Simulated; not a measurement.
Input file for the unnamed code:

Unnamed-code input:
```yaml
crystal:
  lattice:
    - [3.2918137675, 0.0, 0.0]
    - [-1.6459068837, 2.8507943472, 0.0]
    - [0.0, 0.0, 14.8957888102]
  atoms:
    - { symbol: Zr, position: [0.6666666667, 0.3333333333, 0.9160361046] }
    - { symbol: Zr, position: [0.3333333333, 0.6666666667, 0.0839638954] }
    - { symbol: Zr, position: [0.3333333333, 0.6666666667, 0.4160361046] }
    - { symbol: Zr, position: [0.6666666667, 0.3333333333, 0.5839638954] }
    - { symbol: In, position: [0.6666666667, 0.3333333333, 0.25] }
    - { symbol: In, position: [0.3333333333, 0.6666666667, 0.75] }
    - { symbol: N, position: [0.0, 0.0, 0.0] }
    - { symbol: N, position: [0.0, 0.0, 0.5] }
kpoints:
  mp_grid: { grid: [14, 14, 3] }
  band_path:
    path:
      - [[0.0, 0.0, 0.0], [0.5, 0.0, 0.0], [0.3333333333, 0.3333333333, 0.0], [0.0, 0.0, 0.0], [0.0, 0.0, 0.5], [0.5, 0.0, 0.5], [0.3333333333, 0.3333333333, 0.5], [0.0, 0.0, 0.5]]  # Γ-M-K-Γ-A-L-H-A
      - [[0.5, 0.0, 0.5], [0.5, 0.0, 0.0]]  # L-M
      - [[0.3333333333, 0.3333333333, 0.5], [0.3333333333, 0.3333333333, 0.0]]  # H-K
    npoints: 12
hamiltonian:
  xc: r2scan
  pseudopotentials: { kind: paw }
scf:
  n_extra_bands: 16
  convergence: { dr2_threshold: 0.0000000001 }
  occupations: { method: gaussian, width: 0.05 }
checkpoint: { write: metal.run }
output:
  forces: true
  stress: true
  eigenvalues: true
  cutoff_correction: 700 eV
  dos:
    e_range: [-15.0, 12.0]
    de: 0.05
    nscf_kmesh: { grid: [22, 22, 5] }
    projected: { site_lists: { cell: [In, N, Zr] } }
```

Output (shortened):

```
Pseudopotentials: kind: paw
Pseudopotential: Zr, paw, valence charge 12
Pseudopotential: In, paw, valence charge 13
Pseudopotential: N, paw, valence charge 5
Functional definition: r2SCAN
Crystal: 8 atoms, lattice volume = 139.786 Å³
Basis set: ecut = 500 eV, 3487 PW (Γ), exchange–correlation on 100×100×480 points (64 copies of the dense FFT grid, shifted against one another)
Bands: 58, of which v1, the nominal top of the filled ones, is band 42 counted from 1 (41 counted from 0)
Symmetry: 24 space group operations
Space group: P63/mmc (ITA 194), of the structure as read, at distance tolerance 5.2e-5 Å
k-points: 48 of 588
PAW frozen core: Zr, regenerated for the run's functional
PAW frozen core: In, regenerated for the run's functional
PAW frozen core: N, regenerated for the run's functional
Initial wavefunctions: pseudopotential atomic-orbital guess
Eigensolver: davidson
Functional: x = r2scan, c = r2scan; τ floored in thin density (d = 2e-4 eV/Å³)
SCF iter   1: F=—  HF=-28783.009516 eV  |F-HF|=—  |Δ(HF+E_count)|=         —  Δρ=9.92e-3  dr2=2.23e-1  dr2_τ=2.24e-1  ethr=1.77e-3  ⟨swp⟩=5.9  Hψ=10347  notcnv=0  defer=129
all-band conjugate gradients solve this SCF's bands
preconditioner: auto → Kerker (q_TF=auto, 2.506 Å⁻¹)
SCF iter   2: F=—  HF=-28783.194974 eV  |F-HF|=—  |Δ(HF+E_count)|=   1.85e-1  Δρ=5.54e-3  dr2=7.64e-2  dr2_τ=1.92e-3  ethr=2.66e-4  ⟨swp⟩=2.0  Hψ=4770  notcnv=0  defer=464
SCF iter   3: F=—  HF=-28783.188183 eV  |F-HF|=—  |Δ(HF+E_count)|=   6.79e-3  Δρ=1.43e-3  dr2=8.36e-3  dr2_τ=2.60e-4  ethr=9.09e-5  ⟨swp⟩=2.2  Hψ=3544  notcnv=0  defer=464
SCF iter   4: F=—  HF=-28783.188237 eV  |F-HF|=—  |Δ(HF+E_count)|=   5.40e-5  Δρ=1.25e-3  dr2=2.74e-3  dr2_τ=3.56e-4  ethr=9.95e-6  ⟨swp⟩=2.0  Hψ=3564  notcnv=0  defer=464
SCF iter   5: F=—  HF=-28783.187823 eV  |F-HF|=—  |Δ(HF+E_count)|=   4.14e-4  Δρ=2.15e-4  dr2=3.32e-4  dr2_τ=1.02e-5  ethr=3.26e-6  ⟨swp⟩=2.0  Hψ=3533  notcnv=0  defer=464
SCF iter   6: F=—  HF=-28783.187798 eV  |F-HF|=—  |Δ(HF+E_count)|=   2.44e-5  Δρ=8.47e-5  dr2=2.15e-5  dr2_τ=4.00e-7  ethr=3.96e-7  ⟨swp⟩=2.0  Hψ=2821  notcnv=0  defer=464
SCF iter   7: F=—  HF=-28783.187798 eV  |F-HF|=—  |Δ(HF+E_count)|=   9.13e-8  Δρ=2.11e-5  dr2=7.60e-7  dr2_τ=4.69e-8  ethr=2.56e-8  ⟨swp⟩=2.0  Hψ=3862  notcnv=0  defer=464
SCF iter   8: F=—  HF=-28783.187850 eV  |F-HF|=—  |Δ(HF+E_count)|=   5.18e-5  Δρ=4.72e-6  dr2=4.12e-8  dr2_τ=1.64e-9  ethr=9.04e-10  ⟨swp⟩=2.0  Hψ=4447  notcnv=0  defer=464
SCF iter  11: F=-28783.187850 eV  HF=-28783.187850 eV  |F-HF|=7.28e-12  |Δ(HF+E_count)|=  2.84e-10  Δρ=1.02e-7  dr2=1.95e-11  dr2_τ=9.01e-13  ethr=1.00e-12  ⟨swp⟩=10.6  Hψ=11937  notcnv=0
SCF 1 converged in 11 iterations: F = -28783.187850 eV  dr2 = 1.95e-11
NSCF: frozen V_eff on 111 k-points
NSCF: frozen V_eff on 156 k-points
SCF converged after 11 iterations
Free energy (F): -28783.187850 eV
Harris-Foulkes:  -28783.187850 eV  (|F-HF|=7.28e-12)
Internal energy: -28783.184409 eV  (E = F + TS)
E sigma→0 (E₀):  -28783.186130 eV
Entropy (-TS):   -0.003441 eV (-0.430 meV/atom)
Estimated correction to a cutoff of 700 eV: -0.016984 eV
Fermi energy:    14.727281 eV
--- Per-component energies (eV) ---
  E_band       = -322.469334
  E_kinetic    = 2084.793755
  E_local      = -4713.868760  (includes V_loc(G=0)·N_el)
  E_nonlocal   = 1136.480014
  E_hartree    = 1656.531061
  E_xc         = -1150.220218
  E_vxc        = -1235.651509  (∫ρ·V_xc dr)
  E_paw        = -20505.903383  (= ΣΔE_a)
  E_vpaw       = -981.927901  (= ΣTr[D̂ρ^β])
  E_aug_tail   = 0.000090  (compensation charges beyond the density's cutoff)
  E_vtau       = 74.642880  (kinetic-family band-sum trace: ∫τ·v_τ [+ j·A + Jᵃ·Aᵃ] dr)
  E_ewald      = -7292.209964
  E_core_change = 1.212996  (= ΣΔE_core)
  E_smearing   = -0.003441  (= −TS)
  E_closure    =  0.000000  (closes the sum)
  Σ components = -28783.187850   (vs F -28783.187850, Δ=0.00e0)
  [band-id]    e_kinetic+e_local+e_nonlocal+2·e_hartree+e_vxc+e_vpaw+e_augmentation_tail+e_vtau = -322.469309   (vs E_band -322.469334, Δ=2.57e-5)
--- Forces (eV/Å), atoms counted from 1 ---
  atom   1  Zr     0.00000000     0.00000000    -0.00015579
  atom   2  Zr     0.00000000     0.00000000     0.00015579
  atom   3  Zr     0.00000000     0.00000000    -0.00015579
  atom   4  Zr     0.00000000     0.00000000     0.00015579
  atom   5  In     0.00000000     0.00000000     0.00000000
  atom   6  In     0.00000000     0.00000000     0.00000000
  atom   7  N      0.00000000     0.00000000     0.00000000
  atom   8  N      0.00000000     0.00000000     0.00000000
  max |Σ_I F_I| component: 3.70e-17 eV/Å
--- Stress (GPa, compression-positive) ---
       -0.005015       0.000000       0.000000
        0.000000      -0.005015       0.000000
        0.000000       0.000000      -0.000485
  P = ⅓ Tr σ = -0.0035 GPa (-0.035 kbar)
  The stress holds the Pulay correction. Without it, at fixed plane waves, as pw.x and ABINIT print it: P = -0.0778 GPa
  The stress includes an estimate of the error left by incomplete SCF convergence (largest component  0.0000 GPa …
--- Band table (eV; the first three rows and the last of 48) ---
  k-point 0: bands = ["-36.2656", "-36.2655", "-36.1601", "-36.1599", "-14.1252", "-14.1185", "-13.3854", "-13.3773", "-13.2956", "-13.2956", "-13.2955", "-13.2955", "-13.2230", "-13.2230", "-13.2230", "-13.2230", "-1.5904", "-1.5747", "-0.2765", "-0.2765", "-0.2764", "-0.2764", "-0.2611", "-0.2551", "-0.0308", "-0.0308", "-0.0306", "-0.0306", "5.8600", "6.0503", "7.8460", "8.3841", "9.5403", "9.5403", "9.5500", "9.5500", "11.1377", "12.2628", "14.0091", "14.7223", "15.2203", "15.2203", "15.2384", "15.2384", "16.3053", "16.4030", "16.7679", "16.7679", "16.9177", "16.9177", "17.1962", "17.5516", "17.5516", "17.5698", "17.5698", "18.8190", "19.8597", "19.8597"]
  k-point 1: bands = ["-36.2656", "-36.2655", "-36.1600", "-36.1599", "-14.1235", "-14.1202", "-13.3833", "-13.3793", "-13.2956", "-13.2956", "-13.2955", "-13.2955", "-13.2230", "-13.2230", "-13.2230", "-13.2230", "-1.5865", "-1.5787", "-0.2765", "-0.2765", "-0.2765", "-0.2765", "-0.2596", "-0.2566", "-0.0307", "-0.0307", "-0.0306", "-0.0306", "5.9025", "5.9969", "7.9730", "8.2388", "9.5427", "9.5427", "9.5476", "9.5476", "11.3865", "11.9273", "14.2634", "14.5998", "15.2250", "15.2250", "15.2341", "15.2341", "16.3223", "16.3680", "16.8022", "16.8022", "16.8768", "16.8768", "17.4794", "17.5572", "17.5572", "17.5661", "17.5661", "18.2134", "19.9526", "19.9526"]
  k-point 2: bands = ["-36.2606", "-36.2604", "-36.1574", "-36.1572", "-14.1151", "-14.1088", "-13.4044", "-13.3977", "-13.3155", "-13.3145", "-13.3088", "-13.3087", "-13.2536", "-13.2533", "-13.2253", "-13.2253", "-1.5666", "-1.5540", "-0.2834", "-0.2833", "-0.2599", "-0.2598", "-0.2472", "-0.2422", "-0.0425", "-0.0410", "-0.0333", "-0.0331", "5.9632", "6.1220", "7.9606", "8.4653", "9.3654", "9.4828", "9.5567", "9.5656", "11.3737", "12.2491", "14.1007", "14.7651", "14.8097", "14.8639", "15.3188", "15.3396", "16.0214", "16.3384", "16.6318", "16.8094", "16.9108", "17.1072", "17.3483", "17.6740", "17.7763", "17.7834", "17.8885", "19.0306", "19.7074", "19.8314"]
  k-point 47: bands = ["-36.1287", "-36.1287", "-36.1203", "-36.1203", "-14.0047", "-14.0047", "-13.8701", "-13.8695", "-13.8279", "-13.8273", "-13.6096", "-13.6093", "-13.4346", "-13.4338", "-13.4107", "-13.4101", "-1.2931", "-1.2904", "-0.2054", "-0.2038", "-0.2008", "-0.2007", "-0.1678", "-0.1658", "-0.1030", "-0.1029", "-0.0169", "-0.0169", "8.8259", "8.8568", "8.9756", "9.0238", "9.7380", "9.7418", "11.0179", "11.0965", "12.3403", "12.4743", "13.0114", "13.0391", "13.4333", "13.5790", "14.3273", "14.8983", "15.2565", "15.3944", "16.4164", "16.6130", "17.5001", "17.5570", "17.6060", "18.2573", "18.9533", "19.0094", "19.6612", "19.6641", "19.7107", "19.9252"]
  band table: 58 of 58 bands, residual norms ≤ 1.0e-3 eV
```

Cost: very roughly 216 core-seconds on shared cores.

Space group P6_3/mmc. The first step of the workflow began from a Materials Project structure, measured or hypothetical; the Crystallography Open Database copy checked does not list it. Whether it is the stable phase at ambient conditions was not checked. Symmetry was held in the r²SCAN relaxation; its stability against distortions is not shown here. No spin polarisation was allowed. Scalar-relativistic: spin–orbit coupling is off unless named, which matters more the heavier the elements.

Potentials: the later of the program's two PAW sets.

The unnamed code is a plane-wave DFT program.
